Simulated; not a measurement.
According to plane-wave PAW r²SCAN, CoO in the NiAs type structure (P6_3/mmc) relaxes to a = 2.922 Å, c = 5.106 Å. Co has 6 nearest neighbours from 2.12 Å (octahedral); O has 6 nearest neighbours from 2.12 Å (trigonal prismatic). Its formation energy from the elements is -0.98 eV/atom, with no fitted shifts.

It is gapped at this level: 0.31 eV (indirect). The valence maximum lies at M and the conduction minimum at A. The electron mass is 1.1, 1.3, 1.3 mₑ (principal values). The magnetic state found is antiferromagnetic.

An equation-of-state fit gives a bulk modulus of 193 GPa. Bader charges are Co +1.28, O -1.28 e.

The start of the workflow was typed in or built on a structure type; neither database checked (COD, Materials Project) lists it. It is not the phase usual at ambient conditions (space group No. 225). The cell was relaxed with r²SCAN under the symmetry of its start, as lowered by the spin order; its stability against distortions is not shown here. Magnetic state: antiferromagnetic, chosen from 5 collinear starts compared on coarse meshes (ties went to the first, and starts can fall back to one state), not a proven ground state. Other orbital occupations within this spin state were not tried. No Hubbard U is applied. The references are the lowest solids computed at this level, not always the standard phases (solids in place of the gases).

Potentials: the earlier of the program's two PAW sets.
